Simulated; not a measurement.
input.yaml:

```yaml
crystal:
  lattice:
    - [3.9565504716, -1.0e-10, 0.0]
    - [-1.9782752357, 3.4264732198, 0.0]
    - [0.0, 0.0, 4.3632037986]
  atoms:
    - { symbol: Cm, position: [0.0, 0.0, 0.0], spin: 7.42 }
    - { symbol: Co, position: [0.6666666667, 0.3333333333, 0.5], spin: 0.22 }
    - { symbol: Si, position: [0.3333333333, 0.6666666667, 0.5] }
basis:
  ecutwfc: 420
  ecutrho_ratio: 4
kpoints:
  mp_grid: { grid: [6, 6, 4] }
hamiltonian:
  xc: lda
scf:
  occupations: { method: gaussian, width: 0.05 }
output:
  forces: true
  stress: true
  eigenvalues: true
  populations: true
magnetization:
  spin_polarized: true
relax:
  f_tol: 0.04
  max_steps: 40
  cell: { stress_tol: 0.4, fix: [volume] }
```

Launched as:
```sh
dft run input.yaml --threads 4 --pin off --max-ram 4096MiB --backend cpu --events-out ev --progress --plain --runs-dir out
```

The structure was built from a prototype; whether the compound forms in it isn't claimed.

Question: Predict the main results.

Answer: Energy lowered by 2.3 meV/atom, pressure -12.5 GPa, gap on the mesh zero (metallic), site spin moments Cm 6.68 μB (LDA, scalar-relativistic).

Output, machine lines left out:

```
Pseudopotentials: kind: paw
Pseudopotential: Cm, paw, valence charge 18, recommended cutoff 420 eV (normal), Cm.paw
Pseudopotential: Co, paw, valence charge 17, recommended cutoff 420 eV (normal), Co.paw
Pseudopotential: Si, paw, valence charge 4, recommended cutoff 420 eV (normal), Si.paw
Crystal: 3 atoms, lattice volume = 59.152 Å³
Basis set: ecut = 420 eV, 1155 PW (Γ)
Bands: 28, of which v1, the nominal top of the filled ones, is band 20 counted from 1 (19 counted from 0)
Symmetry: 12 space group operations
Space group: P-6m2 (ITA 187), of the structure as read, at distance tolerance 3.9e-5 Å
Magnetic group: BNS 187.209 (UNI 1439), of the structure as read, at distance tolerance 3.9e-5 Å
k-points: 21 of 144 (time reversal used)
Initial density: superposition of atomic densities (chi_scale 0.1, normalization cell, long waves kept (reshape's long-wave potential 0.00 eV rms))
Starting moments: Σ|m| = 7.64 μB on 2 of 3 sites
Initial wavefunctions: pseudopotential atomic-orbital guess
Functional: x = slater, c = lda
```

SCF trace (energy estimate counted from the last row; the run made several SCF loops, for ionic steps, more bands or searches for a lower state, numbered loop.iteration):
| iteration | ΔE (eV) | density residual (eV) | M (μB) |
| --- | --- | --- | --- |
| 1.1 | -1.169 | 7.98e0 | 7.273 |
| 1.2 | 1.590 | 4.07e-1 | 7.293 |
| 1.3 | 1.137 | 4.17e-1 | 7.286 |
| 1.4 | 0.156 | 1.09e0 | 7.267 |
| 1.5 | 0.063 | 1.56e-1 | 7.270 |
| 1.6 | 0.007 | 3.97e-2 | 7.213 |
| 1.7 | -3.2e-03 | 9.50e-2 | 7.179 |
| 1.8 | 0.007 | 1.13e-2 | 7.178 |
| 1.9 | 0.007 | 1.66e-3 | 7.144 |
| 1.10 | 0.007 | 3.95e-4 | 7.106 |
| 1.11 | 0.007 | 6.43e-4 | 7.090 |
| 1.12 | 0.007 | 1.73e-4 | 7.094 |
| 1.13 | 0.007 | 5.43e-6 | 7.095 |
| … | … | … | … |
| 4.4 | 0.000 | 1.46e-9 | 6.989 |
| 4.5 | 0.000 | 9.47e-10 | 6.989 |
| 4.6 | 0.000 | 2.25e-10 | 6.989 |
| 4.7 | 0.000 | 7.90e-10 | 6.989 |

```
SCF converged after 7 iterations
Magnetization: 6.9891 μB (22.9946 up, 16.0054 down)
Absolute magnetization: 7.0338 μB (∫|ρ↑−ρ↓|, with the PAW one-centre terms)
Per-site moments (μB) at R_I (Å): [(6.68344, 1.29804), (0.04366, 0.95102), (-0.01631, 0.95102)]
Free energy (F): -21454.342497 eV
E sigma→0 (E₀):  -21454.340559 eV
Entropy (-TS):   -0.003875 eV (-1.292 meV/atom)
Fermi energy:    13.071633 eV
--- Per-component energies (eV) ---
  E_band       = -301.158208
  E_kinetic    = 853.344489
  E_local      = -5708.502445  (includes V_loc(G=0)·N_el)
  E_nonlocal   = 1276.184153
  E_hartree    = 2350.717359
  E_xc         = -386.560896
  E_vxc        = -442.935501  (∫ρ·V_xc dr)
  E_paw        = -15436.155906  (= ΣΔE_a)
  E_vpaw       = -980.681623  (= ΣTr[D̂ρ^β])
  E_aug_tail   = 0.000046  (compensation charges beyond the density's cutoff)
  E_ewald      = -4404.217485
  E_core_change = 0.852064  (= ΣΔE_core)
  E_smearing   = -0.003875  (= −TS)
--- Forces (eV/Å), atoms counted from 1 ---
  atom   1  Cm     0.00000000     0.00000000     0.00000000
  atom   2  Co     0.00000000     0.00000000     0.00000000
  atom   3  Si     0.00000000     0.00000000     0.00000000
--- Stress (GPa, compression-positive) ---
      -12.578720       0.000000       0.000000
        0.000000     -12.578720       0.000000
        0.000000       0.000000     -12.393277
  P = ⅓ Tr σ = -12.5169 GPa (-125.169 kbar)
--- Relaxed structure (3 steps of the walk, 3 accepted, 1 SCFs on fresh bases) ---
  F+E_penalty+E_count = -21454.34249674 eV   max|allowed force component| = 6.168e-17 eV/Å   (the final SCF, on the basis selected at the relaxed cell)
  cell:  # Å, volume = 59.1520 Å³
    - [3.99324, 0.00000, 0.0]
    - [-1.99662, 3.45825, 0.0]
    - [0.0, 0.0, 4.28339]
  atoms:
    - { symbol: Cm, position: [0.00000, 0.00000, 0.0] }
    - { symbol: Co, position: [0.66667, 0.33333, 0.5] }
    - { symbol: Si, position: [0.33333, 0.66667, 0.5] }
--- Löwdin populations: 3 sites ---
  site symbol       q [e]    m [muB]
     0     Cm     17.9406     6.9872
     1     Co     16.6178     0.0303
     2     Si      4.2333    -0.0395
```

Cost: 19 s on 4 threads of Arm Neoverse N1 (shared host), peak memory 0.44 GiB.

Total energies depend on the potentials used, so only differences within one code and one set of settings carry meaning.

Without a U the 5f levels of Cm lie too near the Fermi level, so their share of the states there, and what hangs on it, is overstated. These numbers lack spin–orbit coupling. Site moments are of spin, integrated over atomic spheres. Only parallel moments were tried, so the real magnetic order may be another. The k-mesh is coarse, so small energy differences aren't converged.
